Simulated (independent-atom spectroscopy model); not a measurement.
Microprobe k-ratios of SmB₂

Material: SmB₂, density 7.489 g/cm³ (from a cell in the Crystallography Open Database). k-ratios are calculated against notional pure-element standards by Monte Carlo with 8000 tracks; absorption is included, secondary fluorescence is not, and H to Be give no line. Absorption of lines under 1 keV comes from tables that are poor there, so their k-ratios are uncertain by tens of per cent; lines near an edge of the matrix are ill-defined too.

Input settings:

```yaml
task: "epma"
elements: ["Sm", "B"]
counts: [1, 2]
density: 7.489   # g/cm^3
beam_energy: 20.0   # keV
take_off_angle: 52.5   # deg
```

Beam 20 keV at normal incidence, take-off angle 52.5°.

```tsv
line	mass share (%)	k-ratio	k / mass fraction	escaping fraction	mean depth (nm)
Sm Lα	87.4	0.824	0.94	0.94	320
B Kα	12.6	0.0847	0.67	0.10	420
```

Run: 0.90 s of CPU time on 1 thread of Intel(R) Xeon(R) Processor @ 2.60GHz (shared host), peak memory 0.87 GiB. The time includes the standards where they had not yet been cached.
